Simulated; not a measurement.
Conduction electrons in Pa (I4/mmm)

```
Pa
1.0
    -1.96250    1.96250    1.61900
     1.96250   -1.96250    1.61900
     1.96250    1.96250   -1.61900
Pa
1
Cartesian
  0.0000 0.0000 0.0000
```

Conventional cell: a = 3.925 Å, b = 3.925 Å, c = 3.238 Å, α = 90.00°, β = 90.00°, γ = 90.00°. Around Pa (atom 1) lie 10 Pa at 3.21 to 3.24 Å.

Unless marked otherwise, the numbers come from PBEsol, all-electron LAPW, scalar-relativistic. k mesh 14×14×14, fine mesh 24×24×24, Fermi-Dirac smearing of 0.100 eV, basis error target 1 meV/atom. The lattice is the database's; the atoms were relaxed by PAW. This phase needn't be the one found at ambient conditions.

Levels and slopes are solved on a 24×24×24 mesh, and each state is taken as quadratic over its cell.

Question: What is the density of states at the Fermi level, and which bare Sommerfeld coefficient follows?

Answer: N(E_F) = 2.42 states/eV/atom (both spins), so γ = (π²/3) k_B² N(E_F) = 5.72 mJ/(mol-atom K²) without electron-phonon or spin-fluctuation enhancement.

Question: What Drude plasma energy and σ/τ do the band velocities give?

Answer: (ħω_p,α)² = (e²/ε₀VN_k) Σ_nkσ (∂E/∂k_α)² δ(E − E_F) gives ħω_p = (8.09, 8.09, 9.28) eV along x, y, z, and σ/τ = ε₀ω_p² = 13.4×10²⁰ Ω⁻¹m⁻¹s⁻¹ along x. Weighted by the density of states, the mean Fermi speed is 0.502×10⁶ m/s; the surface has an area of 39.8 Å⁻² for each spin direction.

Question: Which bands cross the Fermi level, and what do they carry?

Answer: 

```json
{"band": "1", "filled part": "1.00", "N (states/eV/cell)": "0.00254", "speed (10⁶ m/s)": "0.444", "5th to 95th percentile": "0.22 to 0.93", "area (Å⁻²)": "0.0369", "filling": "nearly full"}
{"band": "2", "filled part": "0.97", "N (states/eV/cell)": "0.217", "speed (10⁶ m/s)": "0.675", "5th to 95th percentile": "0.37 to 1.01", "area (Å⁻²)": "4.8", "filling": "nearly full"}
{"band": "3", "filled part": "0.49", "N (states/eV/cell)": "1.76", "speed (10⁶ m/s)": "0.49", "5th to 95th percentile": "0.25 to 0.83", "area (Å⁻²)": "28.3", "filling": "partly filled"}
{"band": "4", "filled part": "0.03", "N (states/eV/cell)": "0.379", "speed (10⁶ m/s)": "0.471", "5th to 95th percentile": "0.29 to 0.74", "area (Å⁻²)": "5.85", "filling": "nearly empty"}
{"band": "5", "filled part": "0.00", "N (states/eV/cell)": "0.0613", "speed (10⁶ m/s)": "0.419", "5th to 95th percentile": "0.31 to 0.58", "area (Å⁻²)": "0.84", "filling": "nearly empty"}
```

Question: Map the plane k₃ = 1/2 of the mesh: how many bands lie under the Fermi level at each point, counted from the least on the plane?

Answer: k₁ runs to the right and k₂ upwards, each from −½ to ½ with 0 in the middle (the axes needn't be at right angles):
```
000000121111001111110000
000000111111000111101000
000000011110000111100100
000000011100000011000010
000000011110000000000001
211000011111000000000111
121111111111000000001111
111111111111000000001111
111111111110000000000111
111101111100000000000001
011000111000000000000000
000000000000000000000000
000000000000000011100011
110000000000000111110111
111100000000001111111111
111110000000011111111111
111110000000011111111112
211100000000011111000011
010000000000001111000000
001000011000000111000000
000100111100001111000000
000010111100011111100000
000001111110011112100000
000000211110001111200000
```

Question: On PAW files the program sums the optical response inside the mesh cells, interband lines and its own Drude term. Where does ε₁ rise through zero (a sharp plasmon if ε₂ is small there), and how much light is reflected?

Answer: 

```json
{
 "Fine mesh": "24, 24, 24",
 "Window top": "25 eV",
 "Line width": "0.25 eV",
 "Drude damping": "0.1 eV",
 "ε₁ rises through zero at x": "12.63 eV",
 "ε₂ there x": "0.33",
 "ε₁ rises through zero at z": "13.63 eV",
 "ε₂ there z": "0.44",
 "Plasma energy (x, y, z)": "7.902, 7.902, 8.821 eV",
 "Reflectivity at 1 eV, x-polarised": "0.8284",
 "Reflectivity at 2 eV, x-polarised": "0.7569",
 "Reflectivity at 3 eV, x-polarised": "0.6015"
}
```

The plasma energy here is the program's own sum at the run's smearing; it differs from the value above by up to 5 %, through mesh and smearing.

Question: What does PAW give for the same cell?

Answer: N(E_F) = 2.44 states/eV/atom and ħω_p,x = 8.08 eV.

Limits of these numbers: open f shell, the state may not be the lowest; no spin-orbit coupling on heavy atoms; large density of states at the Fermi level, a magnetic or distorted state may lie lower; these sums move with the mesh, by several per cent and more for small sheets; frozen-core PAW files fitted under PBE, their cores solved anew for the functional of the run.

Of two timed runs behind this (PBEsol band structure), the shorter needed 4.2 min of wall time and the longer 4.5 min, on one thread of Arm Neoverse V2. Launch command: `dft run input.yaml --threads 1 --pin off --max-ram 3072MiB --backend cpu --events-out ev --progress --plain --runs-dir out`. The hosts were shared, so the times are rough. The program was a development build.
